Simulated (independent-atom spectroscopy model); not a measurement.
Simulated ion backscattering from a thin film (Rutherford cross sections with L'Ecuyer screening, mean atomic weights, no energy loss or resonances); ideal resolution, and atoms about as light as the ion give no peak. Conditions: 2 MeV ⁴He ions, scattering angle 170°.

Problem. Which composition gives this spectrum?

```
energy (keV)  relative intensity
        1131                10.8
        1525               100.0
        1786                47.7
```

In this model the signal per atom, relative to the largest, is 0.0566 for the peak at 1131, 0.233 for the peak at 1525, 1.00 for the peak at 1786.

A. CeSi₂Ni
B. Ce₂Si₅Ni₁₇
C. CeSi₄Ni₉
D. Ce₂Si₅Ni₃

Solution. C. Assignments: 1131 Si, 1525 Ni, 1786 Ce. Intensity over signal per atom gives Si 10.8/0.0566 ≈ 190, Ni 100.0/0.233 ≈ 430, Ce 47.7/1.00 ≈ 48, in the ratio 4 : 9 : 1.
